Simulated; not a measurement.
NbO₂ (rutile, P4_2/mnm) under volume change, DFT-PBEsol with PAW potentials, shape and atoms relaxed at each volume.

| V (Å³/atom) | E − E(relaxed) (meV/atom) | P (GPa) |
|---|---|---|
| 10.604 | 88.6 | 29.50 |
| 10.953 | 37.1 | 18.01 |
| 11.303 | 8.7 | 8.25 |
| 11.652 | 0.0 | 0.00 |
| 12.002 | 7.8 | -6.94 |
| 12.352 | 29.4 | -12.74 |
| 12.701 | 62.7 | -17.57 |

### Question
What does a third-order Birch–Murnaghan fit give for V₀, B₀ and B′?

### Answer
V₀ = 11.65 Å³/atom, B₀ = 250 GPa, B′ = 4.7.

Its axis ratio c/a = 0.58 departs by over 6 % from that of the usual cell of this phase: another minimum, or an error of the functional. Symmetry was held in the PBEsol relaxation; its stability against distortions is not shown here. No spin polarisation was allowed.

Potentials: the later of the program's two PAW sets.
